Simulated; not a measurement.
Input file for the program:

Input:
```yaml
crystal:
  lattice:
    - [2.7349882224, 0.0, 0.0]
    - [-1.3674941112, 2.3685692797, 0.0]
    - [0.0, 0.0, 4.3093539274]
  atoms:
    - { symbol: Os, position: [0.3333333333, 0.6666666667, 0.75] }
    - { symbol: Os, position: [0.6666666667, 0.3333333333, 0.25] }
kpoints:
  mp_grid: { grid: [17, 17, 10] }
hamiltonian:
  xc: r2scan
  dispersion: d4
  pseudopotentials: { paw: { folder: ./paw }, kind: paw }
scf:
  occupations: { method: gaussian, width: 0.1 }
relax:
  f_tol: 0.01
  max_steps: 60
  cell: { stress_tol: 0.015 }
output: { eigenvalues: true }
```

Output (shortened):

```
Pseudopotential: Os, paw, valence charge 16
Functional definition: r2SCAN
Crystal: 2 atoms, lattice volume = 27.916 Å³
Basis set: ecut = 500 eV, 687 PW (Γ), exchange–correlation on 80×80×128 points (64 copies of the dense FFT grid, shifted against one another)
Bands: 20, of which v1, the nominal top of the filled ones, is band 16 counted from 1 (15 counted from 0)
Symmetry: 24 space group operations
Space group: P63/mmc (ITA 194), of the structure as read, at distance tolerance 3.0e-5 Å
k-points: 198 of 2890
iter 1 solved again at ethr=2.01e-3 eV; its pass at ethr=3.10e-3 eV (dr2=6.44e-1 eV) is discarded
SCF iter   1: F=—  HF=-22798.150139 eV  |F-HF|=—  |Δ(HF+E_count)|=         —  Δρ=5.26e-2  dr2=6.43e-1  dr2_τ=5.34e-2  ethr=2.01e-3  ⟨swp⟩=1.0  Hψ=22535  notcnv=0
preconditioner: auto → none
SCF iter   2: F=—  HF=-22798.085046 eV  |F-HF|=—  |Δ(HF+E_count)|=   6.51e-2  Δρ=2.92e-2  dr2=1.75e-1  dr2_τ=1.73e-2  ethr=2.01e-3  ⟨swp⟩=2.6  Hψ=6772  notcnv=0
SCF iter   3: F=—  HF=-22798.082669 eV  |F-HF|=—  |Δ(HF+E_count)|=   2.38e-3  Δρ=4.02e-3  dr2=3.64e-3  dr2_τ=5.28e-4  ethr=5.46e-4  ⟨swp⟩=2.2  Hψ=6978  notcnv=0
SCF iter   4: F=—  HF=-22798.082689 eV  |F-HF|=—  |Δ(HF+E_count)|=   1.98e-5  Δρ=4.23e-4  dr2=1.90e-5  dr2_τ=3.09e-6  ethr=1.14e-5  ⟨swp⟩=2.5  Hψ=6683  notcnv=0
SCF iter   5: F=—  HF=-22798.082718 eV  |F-HF|=—  |Δ(HF+E_count)|=   2.83e-5  Δρ=7.21e-5  dr2=8.01e-7  dr2_τ=1.56e-7  ethr=5.95e-8  ⟨swp⟩=2.0  Hψ=6535  notcnv=0
SCF iter   6: F=-22798.082718 eV  HF=-22798.082718 eV  |F-HF|=5.22e-8  |Δ(HF+E_count)|=   5.97e-7  Δρ=1.34e-5  dr2=2.83e-8  dr2_τ=2.75e-9  ethr=3.13e-10  ⟨swp⟩=6.4  Hψ=18994  notcnv=0
SCF 1 converged in 6 iterations: F = -22798.082718 eV  dr2 = 2.83e-8
relax step   1: F+E_penalty+E_count = -22798.08271822 eV  Δ(F+E_penalty+E_count) = +0.000e0 eV  max|allowed force component| = 1.897e-16 eV/Å  Δτ_max = 0.0000 Å  P = -0.061 GPa  Ω = 27.916 Å³  (6 SCF iters, dr2 threshold 1.00e-7 eV, accepted)
Crystal: 2 atoms, lattice volume = 27.895 Å³
iter 1 solved again at ethr=5.59e-8 eV; its pass at ethr=3.10e-3 eV (dr2=1.79e-5 eV) is discarded
SCF iter   1: F=—  HF=-22798.082442 eV  |F-HF|=—  |Δ(HF+E_count)|=         —  Δρ=3.34e-4  dr2=2.79e-5  dr2_τ=3.10e-4  ethr=5.59e-8  ⟨swp⟩=3.0  Hψ=22061  notcnv=0
preconditioner: auto → none
SCF iter   2: F=—  HF=-22798.082653 eV  |F-HF|=—  |Δ(HF+E_count)|=   2.11e-4  Δρ=1.28e-4  dr2=1.43e-6  dr2_τ=7.17e-7  ethr=5.59e-8  ⟨swp⟩=2.0  Hψ=6762  notcnv=0
SCF iter   3: F=—  HF=-22798.082653 eV  |F-HF|=—  |Δ(HF+E_count)|=   8.16e-7  Δρ=6.43e-5  dr2=3.46e-7  dr2_τ=2.21e-8  ethr=6.25e-10  ⟨swp⟩=5.6  Hψ=17075  notcnv=0
SCF iter   4: F=-22798.082654 eV  HF=-22798.082654 eV  |F-HF|=6.85e-9  |Δ(HF+E_count)|=   2.63e-7  Δρ=2.02e-5  dr2=4.35e-8  dr2_τ=4.91e-9  ethr=6.25e-10  ⟨swp⟩=4.2  Hψ=13365  notcnv=0
SCF 2 converged in 4 iterations: F = -22798.082654 eV  dr2 = 4.35e-8
relax step   2: F+E_penalty+E_count = -22798.08265365 eV  Δ(F+E_penalty+E_count) = +6.457e-5 eV  max|allowed force component| = 7.401e-17 eV/Å  Δτ_max = 0.0000 Å  P = +0.199 GPa  Ω = 27.895 Å³  energy of the carried Pulay correction = +7.840e-6 eV  (4 SCF …
Crystal: 2 atoms, lattice volume = 27.911 Å³
iter 1 solved again at ethr=1.93e-8 eV; its pass at ethr=3.10e-3 eV (dr2=6.18e-6 eV) is discarded
SCF iter   1: F=—  HF=-22798.082680 eV  |F-HF|=—  |Δ(HF+E_count)|=         —  Δρ=1.98e-4  dr2=1.01e-5  dr2_τ=1.18e-4  ethr=1.93e-8  ⟨swp⟩=3.0  Hψ=22262  notcnv=0
preconditioner: auto → none
SCF iter   2: F=—  HF=-22798.082759 eV  |F-HF|=—  |Δ(HF+E_count)|=   7.93e-5  Δρ=6.75e-5  dr2=4.09e-7  dr2_τ=2.71e-7  ethr=1.93e-8  ⟨swp⟩=2.0  Hψ=6763  notcnv=0
SCF iter   3: F=—  HF=-22798.082770 eV  |F-HF|=—  |Δ(HF+E_count)|=   1.09e-5  Δρ=3.40e-5  dr2=9.70e-8  dr2_τ=6.42e-9  ethr=1.28e-9  ⟨swp⟩=2.1  Hψ=6029  notcnv=0
SCF iter   4: F=—  HF=-22798.082770 eV  |F-HF|=—  |Δ(HF+E_count)|=   7.47e-8  Δρ=5.29e-6  dr2=4.27e-9  dr2_τ=1.43e-9  ethr=3.03e-10  ⟨swp⟩=2.3  Hψ=6084  notcnv=0
SCF iter   5: F=—  HF=-22798.082770 eV  |F-HF|=—  |Δ(HF+E_count)|=  9.09e-11  Δρ=7.43e-7  dr2=8.43e-11  dr2_τ=1.91e-11  ethr=1.33e-11  ⟨swp⟩=2.0  Hψ=6515  notcnv=0
SCF iter   6: F=—  HF=-22798.082770 eV  |F-HF|=—  |Δ(HF+E_count)|=    0.00e0  Δρ=1.43e-7  dr2=3.11e-12  dr2_τ=1.58e-13  ethr=1.00e-12  ⟨swp⟩=1.0  Hψ=3969  notcnv=0
SCF iter   7: F=-22798.082770 eV  HF=-22798.082770 eV  |F-HF|=3.64e-12  |Δ(HF+E_count)|=  3.64e-12  Δρ=1.30e-8  dr2=1.88e-14  dr2_τ=5.44e-15  ethr=1.00e-12  ⟨swp⟩=5.0  Hψ=15907  notcnv=0
SCF 3 converged in 7 iterations: F = -22798.082770 eV  dr2 = 1.88e-14
relax step   3: F+E_penalty+E_count = -22798.08277017 eV  Δ(F+E_penalty+E_count) = -5.195e-5 eV  max|allowed force component| = 1.342e-16 eV/Å  Δτ_max = 0.0000 Å  P = -0.003 GPa  Ω = 27.911 Å³  energy of the carried Pulay correction = +1.907e-6 eV  (7 SCF iters, accepted)
Crystal: 2 atoms, lattice volume = 27.911 Å³
iter 1 solved again at ethr=1.30e-8 eV; its pass at ethr=3.10e-3 eV (dr2=4.16e-6 eV) is discarded
SCF iter   1: F=—  HF=-22798.082762 eV  |F-HF|=—  |Δ(HF+E_count)|=         —  Δρ=2.07e-6  dr2=1.59e-10  dr2_τ=1.25e-9  ethr=1.30e-8  ⟨swp⟩=3.8  Hψ=29519  notcnv=0
preconditioner: auto → none
SCF iter   2: F=—  HF=-22798.082770 eV  |F-HF|=—  |Δ(HF+E_count)|=   7.94e-6  Δρ=1.01e-6  dr2=5.58e-11  dr2_τ=5.16e-11  ethr=1.00e-12  ⟨swp⟩=3.0  Hψ=8542  notcnv=0
SCF iter   3: F=—  HF=-22798.082770 eV  |F-HF|=—  |Δ(HF+E_count)|=  4.37e-11  Δρ=4.89e-7  dr2=6.78e-12  dr2_τ=9.74e-12  ethr=1.00e-12  ⟨swp⟩=1.0  Hψ=3960  notcnv=0
SCF iter   4: F=-22798.082770 eV  HF=-22798.082770 eV  |F-HF|=7.28e-12  |Δ(HF+E_count)|=  2.18e-11  Δρ=1.75e-7  dr2=8.52e-13  dr2_τ=1.34e-12  ethr=1.00e-12  ⟨swp⟩=5.3  Hψ=16528  notcnv=0
SCF 4 converged in 4 iterations: F = -22798.082770 eV  dr2 = 8.52e-13
relax step   4: F+E_penalty+E_count = -22798.08277003 eV  Δ(F+E_penalty+E_count) = +1.411e-7 eV  max|allowed force component| = 1.388e-16 eV/Å  Δτ_max = 0.0000 Å  P = -0.003 GPa  Ω = 27.911 Å³  stress off target by 3.49e-3 GPa  SCF on the basis re-selected at …
basis re-selected at this cell: Δ(F+E_penalty+E_count) = +1.411e-7 eV, ΔP = +0.000 GPa vs the last step
the relaxation is at rest under the 24 symmetry operations that the run kept from its start: a minimum is not shown …
SCF converged after 4 iterations
Stability not checked: this state was not tested for a lower state beside it, because too few of the mixer's solves of this state at the end of the SCF gave a …
Free energy (F): -22798.082770 eV
Harris-Foulkes:  -22798.082770 eV  (|F-HF|=7.28e-12)
Internal energy: -22798.076216 eV  (E = F + TS)
E sigma→0 (E₀):  -22798.079493 eV
Entropy (-TS):   -0.006554 eV (-3.277 meV/atom)
Fermi energy:    25.947731 eV
--- Per-component energies (eV) ---
  E_band       = -162.332173
  E_kinetic    = 985.877277
  E_local      = -1821.139076  (includes V_loc(G=0)·N_el)
  E_nonlocal   = 394.362820
  E_hartree    = 654.537289
  E_xc         = -438.901122
  E_vxc        = -537.374088  (∫ρ·V_xc dr)
  E_paw        = -18150.225311  (= ΣΔE_a)
  E_vpaw       = -524.297798  (= ΣTr[D̂ρ^β])
  E_aug_tail   = 0.000508  (compensation charges beyond the density's cutoff)
  E_vtau       = 31.163602  (kinetic-family band-sum trace: ∫τ·v_τ [+ j·A + Jᵃ·Aᵃ] dr)
  E_ewald      = -4421.379311
  E_disp       = -0.438961  (pairwise vdW)
  E_core_change = -0.770329  (= ΣΔE_core)
  E_smearing   = -0.006554  (= −TS)
  E_closure    =  0.000000  (closes the sum)
  Σ components = -22798.082770   (vs F -22798.082770, Δ=0.00e0)
  [band-id]    e_kinetic+e_local+e_nonlocal+2·e_hartree+e_vxc+e_vpaw+e_augmentation_tail+e_vtau = -162.332177   (vs E_band -162.332173, Δ=-3.11e-6)
--- Forces (eV/Å), atoms counted from 1 ---
  atom   1  Os     0.00000000     0.00000000     0.00000000
  atom   2  Os     0.00000000     0.00000000     0.00000000
  max |Σ_I F_I| component: 5.55e-17 eV/Å
--- Stress (GPa, compression-positive) ---
       -0.003493       0.000000       0.000000
        0.000000      -0.003493       0.000000
        0.000000       0.000000      -0.002025
  P = ⅓ Tr σ = -0.0030 GPa (-0.030 kbar)
--- Band table (eV; the first three rows and the last of 198) ---
  k-point 0: bands = ["-62.8180", "-62.6845", "-22.2011", "-21.1899", "-21.1899", "-20.9957", "-20.9957", "-20.9277", "14.4177", "17.7165", "22.6947", "22.6947", "22.9902", "23.5705", "23.5705", "24.2227", "24.2227", "25.8821", "27.6518", "27.6518"]
  k-point 1: bands = ["-62.8148", "-62.6878", "-22.1718", "-21.1852", "-21.1852", "-21.0005", "-21.0005", "-20.9609", "14.5503", "17.7354", "22.6069", "22.6069", "22.9121", "23.4830", "23.4830", "24.4283", "24.4283", "25.4542", "27.6708", "27.6708"]
  k-point 2: bands = ["-62.8054", "-62.6974", "-22.0862", "-21.1715", "-21.1715", "-21.0567", "-21.0144", "-21.0144", "14.9358", "17.7682", "22.4533", "22.4533", "22.6998", "23.2567", "23.2567", "24.4538", "24.9244", "24.9244", "27.6795", "27.6795"]
  k-point 197: bands = ["-62.6777", "-62.6777", "-21.9520", "-21.9520", "-21.6418", "-21.6418", "-21.1549", "-21.1549", "19.6542", "19.6542", "20.7667", "20.7667", "22.2464", "22.2464", "24.4665", "24.4665", "27.6463", "27.6463", "34.2334", "34.2334"]
--- Relaxed structure (3 steps of the walk, 2 accepted, 1 SCFs on fresh bases) ---
  F+E_penalty+E_count = -22798.08277003 eV   max|allowed force component| = 1.388e-16 eV/Å   (the final SCF, on the basis selected at the relaxed cell)
  cell:  # Å, volume = 27.9106 Å³
    - [2.7337397469241163, 0.0, 0.0]
    - [-1.3668698734620581, 2.3674880681715273, 0.0]
    - [0.0, 0.0, 4.312449882055023]
  atoms:
    - { symbol: Os, position: [0.33333333333333326, 0.6666666666666665, 0.7500000000000001] }
    - { symbol: Os, position: [0.6666666666666666, 0.33333333333333326, 0.25] }
```

Cost: roughly 40 core-seconds on shared cores.

Space group P6_3/mmc (hcp (Mg type)). The r²SCAN+D4 relaxation kept the symmetry of its start. No spin polarisation was allowed. The pairwise dispersion correction was not fitted to metals. Scalar-relativistic: spin–orbit coupling is off unless named, which matters more the heavier the elements.

Potentials: the earlier of the program's two PAW sets. The files were generated under PBE; for other functionals the program regenerates the frozen cores, and for LDA and PBEsol the local potential too.

The program is a plane-wave DFT code.
